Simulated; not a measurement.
TiPbO3 (tetragonal-perovskite type, space group P4mm)

```
CELL_PARAMETERS angstrom
      3.85890     0.00000     0.00000
      0.00000     3.85890     0.00000
      0.00000     0.00000     4.26915
ATOMIC_POSITIONS crystal
  Ti 0.50000 0.50000 0.46630
  Pb 0.00000 0.00000 0.00664
  O  0.50000 0.50000 0.87880
  O  0.50000 0.00000 0.37713
  O  0.00000 0.50000 0.37713
```

The slice is a (001) plane (indices of the conventional cell) through the point (0.500, 0.500, 0.879) (fractional), spanned by u = [100] and v = [010] in vectors of this cell: u (3.86 Å) and v (3.86 Å, at 90° to u). It covers one period; positions are fractions (u, v).

All values below come from PBEsol (plane waves to 420 eV, PAW, scalar-relativistic). k mesh 9×9×8. These are valence fields of a PAW run, semicore shells included where kept as valence: close to a nucleus they are smooth pseudo fields. Spin-orbit coupling is left out, though Pb is heavy. The PAW data are the program's earlier set. TiPbO3 is run without spin polarisation. TiPbO3 was relaxed with its symmetry unable to fall.

Sketch the electrostatic potential energy of an electron, from the cell's mean on this plane as a map.


```tsv
v \ u	0.00	0.12	0.25	0.38	0.50	0.62	0.75	0.88
0.88	x	x	8.8	7.8	6.8	7.8	8.8	x
0.75	8.5	8.8	6.5	1.2	<1.0	1.2	6.5	8.8
0.62	9.2	7.8	1.2	<1.0	<1.0	<1.0	1.2	7.8
0.50	8.9	6.8	<1.0	<1.0	x	<1.0	<1.0	6.8
0.38	9.2	7.8	1.2	<1.0	<1.0	<1.0	1.2	7.8
0.25	8.5	8.8	6.5	1.2	<1.0	1.2	6.5	8.8
0.12	x	x	8.8	7.8	6.8	7.8	8.8	x
0.00	x	x	8.5	9.2	8.9	9.2	8.5	x
```

Values: electrostatic potential energy of an electron, from the cell's mean, in eV. Points within 0.7 Å of a nucleus are blanked (x), as the pseudised field means little there. Values under 1 eV are set to 1. The zero, the cell's mean, hangs on the PAW cores.
